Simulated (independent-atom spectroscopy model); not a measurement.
**Electron backscattering and penetration of Ce₂Fe₁₇C₃**

Material: Ce₂Fe₁₇C₃, density 7.656 g/cm³ (from a DFT-relaxed cell). Monte Carlo simulation with 6000 electron tracks, free-atom Dirac elastic cross sections and the Joy-Luo stopping power; no straggling, secondaries or channelling.

Beam tilt 30° from the normal.

```tsv
beam (keV)	backscatter coefficient	mean exit energy / beam energy	depth holding 99 % of tracks (nm)	median deposition depth (nm)	radius holding 90 % of exits (nm)
7	0.36	0.71	210	62	120
10	0.36	0.70	370	110	210
20	0.35	0.72	1100	350	680
```

Run: 1.4 s of CPU time on 1 thread of Intel(R) Xeon(R) Processor @ 2.60GHz (shared host), peak memory 0.87 GiB.
